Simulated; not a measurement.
Vacancy hop by nudged elastic band: NaMgSb

Run with:

```bash
dft run input.yaml --threads 4 --pin off --max-ram 8192MiB --backend cpu --events-out ev --progress --plain --runs-dir out
```

The input file (plane waves):

```yaml
crystal:
  lattice:
    - [9.28093, 0.0, 0.0]
    - [0.0, 9.28093, 0.0]
    - [0.0, 0.0, 7.619418]
  atoms:
    - { symbol: Mg, position: [-0.00248267, -0.00092491, -0.00169715] }
    - { symbol: Mg, position: [0.25031503, 0.2508261, -0.0009487] }
    - { symbol: Na, position: [0.24956908, 0.00348072, 0.64340583] }
    - { symbol: Na, position: [0.00098573, 0.25081729, 0.36300681] }
    - { symbol: Sb, position: [0.24957867, -0.00048609, 0.22392995] }
    - { symbol: Sb, position: [-0.00199895, 0.24782732, 0.7819524] }
    - { symbol: Mg, position: [0.00100683, 0.49921766, 0.00118864] }
    - { symbol: Mg, position: [0.24900739, 0.74827634, 0.00444552] }
    - { symbol: Na, position: [0.24711817, 0.49903898, 0.63811681] }
    - { symbol: Na, position: [-0.00043294, 0.75073743, 0.36183795] }
    - { symbol: Sb, position: [0.25101139, 0.50141429, 0.22706655] }
    - { symbol: Sb, position: [-0.00195916, 0.74954861, 0.77382279] }
    - { symbol: Mg, position: [0.49900226, 0.00018517, 0.00259042] }
    - { symbol: Mg, position: [0.75278781, 0.25066986, -0.00095704] }
    - { symbol: Na, position: [0.49977317, 0.25290134, 0.3592991] }
    - { symbol: Sb, position: [0.7519561, -0.00021887, 0.22526916] }
    - { symbol: Sb, position: [0.50131976, 0.25369571, 0.7765577] }
    - { symbol: Mg, position: [0.50538039, 0.49881773, 0.0002165] }
    - { symbol: Mg, position: [0.75374792, 0.7528492, -0.00400443] }
    - { symbol: Na, position: [0.7506145, 0.50044889, 0.63991322] }
    - { symbol: Na, position: [0.5008734, 0.74984879, 0.36648816] }
    - { symbol: Sb, position: [0.75258552, 0.50231318, 0.22217864] }
    - { symbol: Sb, position: [0.4954819, 0.74714127, 0.77297153] }
kpoints:
  mp_grid: { grid: [2, 2, 2] }
magnetization:
  spin_polarized: false
scf:
  occupations: { method: fermi_dirac, width: 0.1 }
hamiltonian:
  pseudopotentials: { kind: paw }
  xc: pbe
basis:
  ecutwfc: 420
neb:
  images: 3
  relax_end_points: true
  climbing: true
  f_tol: 0.1
  max_iterations: 40
  order_check: false
  final_atoms:
    - { symbol: Mg, position: [-0.00248267, -0.00092491, -0.00169715] }
    - { symbol: Mg, position: [0.25031503, 0.2508261, -0.0009487] }
    - { symbol: Na, position: [0.24956908, 0.00348072, 0.64340583] }
    - { symbol: Na, position: [0.00098573, 0.25081729, 0.36300681] }
    - { symbol: Sb, position: [0.24957867, -0.00048609, 0.22392995] }
    - { symbol: Sb, position: [-0.00199895, 0.24782732, 0.7819524] }
    - { symbol: Mg, position: [0.00100683, 0.49921766, 0.00118864] }
    - { symbol: Mg, position: [0.24900739, 0.74827634, 0.00444552] }
    - { symbol: Na, position: [0.24711817, 0.49903898, 0.63811681] }
    - { symbol: Na, position: [-0.25625225, 0.99842002, 0.63772555] }
    - { symbol: Sb, position: [0.25101139, 0.50141429, 0.22706655] }
    - { symbol: Sb, position: [-0.00195916, 0.74954861, 0.77382279] }
    - { symbol: Mg, position: [0.49900226, 0.00018517, 0.00259042] }
    - { symbol: Mg, position: [0.75278781, 0.25066986, -0.00095704] }
    - { symbol: Na, position: [0.49977317, 0.25290134, 0.3592991] }
    - { symbol: Sb, position: [0.7519561, -0.00021887, 0.22526916] }
    - { symbol: Sb, position: [0.50131976, 0.25369571, 0.7765577] }
    - { symbol: Mg, position: [0.50538039, 0.49881773, 0.0002165] }
    - { symbol: Mg, position: [0.75374792, 0.7528492, -0.00400443] }
    - { symbol: Na, position: [0.7506145, 0.50044889, 0.63991322] }
    - { symbol: Na, position: [0.5008734, 0.74984879, 0.36648816] }
    - { symbol: Sb, position: [0.75258552, 0.50231318, 0.22217864] }
    - { symbol: Sb, position: [0.4954819, 0.74714127, 0.77297153] }
```

Origin of the cell: a database entry, scaled a little.

The cell is 2×2×1 cells of NaMgSb with one Na taken out; atom 10 (Na) hops into the empty site, 3.92 Å away before the end points are relaxed. All atoms were shaken by about 0.02 Å first.

Output (shortened):

```
SCF iter   1: F=—  HF=-77682.026735 eV  Δρ=2.03e-3  dr2=7.62e-2  defer=2
SCF iter   2: F=—  HF=-77682.014983 eV  Δρ=5.89e-4  dr2=5.52e-3  defer=2
SCF iter   3: F=—  HF=-77682.014796 eV  Δρ=3.36e-4  dr2=1.98e-3  defer=2
[… 2 lines left out …]
SCF iter   6: F=—  HF=-77682.014909 eV  Δρ=9.32e-6  dr2=1.26e-6  defer=2
SCF iter   7: F=—  HF=-77682.014908 eV  Δρ=3.23e-6  dr2=1.68e-7  defer=2
SCF iter   8: F=-77682.014908 eV  HF=-77682.014908 eV  Δρ=1.25e-6  dr2=1.71e-8
NEB iter   1: max|band force component| = 9.121e-1 eV/Å  barrier→ = 0.5695 eV  barrier← = 0.5700 eV  Δτ_max = 0.2000 Å  (46 SCF iters)
NEB iter   2: max|band force component| = 1.811e-1 eV/Å  barrier→ = 0.3542 eV  barrier← = 0.3547 eV  CI = image 2  Δτ_max = 0.0375 Å  (22 SCF iters)
NEB iter   3: max|band force component| = 3.049e-2 eV/Å  barrier→ = 0.3372 eV  barrier← = 0.3378 eV  CI = image 2  Δτ_max = 0.0000 Å  (21 SCF iters)
--- NEB band (5 images, 3 band iterations, 89 SCF iterations, 43 more in tests of the images' electronic states and relaxations of end points) ---
  forward barrier  = 0.337246 eV
  backward barrier = 0.337752 eV
  lagrangian_above_aufbau_ev (what the smearing adds, to first order; not taken off the barriers): saddle image -0.130482 eV, end points -0.130475 and -0.131373 eV
  climbing image's point = of an order that was not read
  energies are F+E_penalty+E_count in eV, relative to image 0
  image     s (Å)  Δ vs image 0  max|band force component| (eV/Å)
      0    0.0000      0.000000                                 —
      1    0.9375      0.163593                          2.548e-2
  *   2    1.8747      0.337246                          3.049e-2
      3    2.8077      0.165285                          2.223e-2
      4    3.7408     -0.000506                                 —
```

The converged band:

```
image  path over all atoms (Å)  ΔF (eV)   Na x     y  z (Å)
    0                     0.00    0.000  -0.08  7.04   2.76
    1                     0.94    0.164  -0.63  7.60   3.23
    2                     1.87    0.337  -1.16  8.12   3.81
    3                     2.81    0.165  -1.68  8.64   4.40
    4                     3.74   -0.001  -2.23  9.19   4.87
```

Highest image (2), forces in eV/Å:

```xyz
23
Lattice="9.281 0.000 0.000 0.000 9.281 0.000 0.000 0.000 7.619" Properties=species:S:1:pos:R:3:forces:R:3 pbc="T T T" image=2
Mg   -0.016   -0.014    0.005   -0.007   -0.006    0.000
Mg    2.345    2.347    0.005   -0.004   -0.003    0.000
Na    2.309   -0.061    4.892    0.030    0.000    0.004
Na   -0.062    2.313    2.736   -0.001    0.028   -0.003
Sb    2.320    0.039    1.743    0.007   -0.020   -0.014
Sb    0.038    2.321    5.886   -0.020    0.008    0.013
Mg    0.036    4.603    0.145   -0.004    0.012    0.030
Mg    2.361    6.929    0.145   -0.012    0.004    0.029
Na    2.285    4.680    4.916    0.001   -0.001    0.002
Na   -1.159    8.123    3.814    0.000    0.000   -0.001
Sb    2.376    4.589    1.825    0.000    0.000   -0.013
Sb    0.116    6.849    6.046    0.002   -0.002   -0.011
Mg    4.601    0.038   -0.135    0.012   -0.005   -0.030
Mg    6.927    2.363   -0.135    0.005   -0.012   -0.030
Na    4.675    2.290    2.712    0.001   -0.002   -0.001
Sb    6.847    0.118    1.584   -0.002    0.002    0.012
Sb    4.587    2.377    5.804   -0.001    0.001    0.011
Mg    4.618    4.619    0.005    0.003    0.004    0.000
Mg    6.979    6.981    0.005    0.006    0.007    0.000
Na    7.026    4.655    4.892    0.000   -0.030    0.004
Na    4.652    7.026    2.736   -0.028    0.001   -0.003
Sb    6.925    4.645    1.743    0.020   -0.007   -0.014
Sb    4.643    6.927    5.886   -0.008    0.019    0.013
```

Barrier of this path: 0.34 eV forwards, 0.34 eV backwards, after 3 band iterations.

Caveats: no moments, though an odd count or open d shells may carry them; no spin-orbit coupling, though heavy elements are present; the k mesh is coarse if the cell is a metal; a small cell with a neutral vacancy and no spin, whose shape can make like sites unlike; the cell is held at a rescaled volume, and strain moves barriers; the hop was drawn among near neighbours and need not be the easiest path; few images and a loose tolerance, and neither the top nor the ends were tested for their order.

Time: 4.7 min on 4 threads of Arm Neoverse V1, with other jobs on the host, peak memory 3.7 GiB, from the program's own first density.
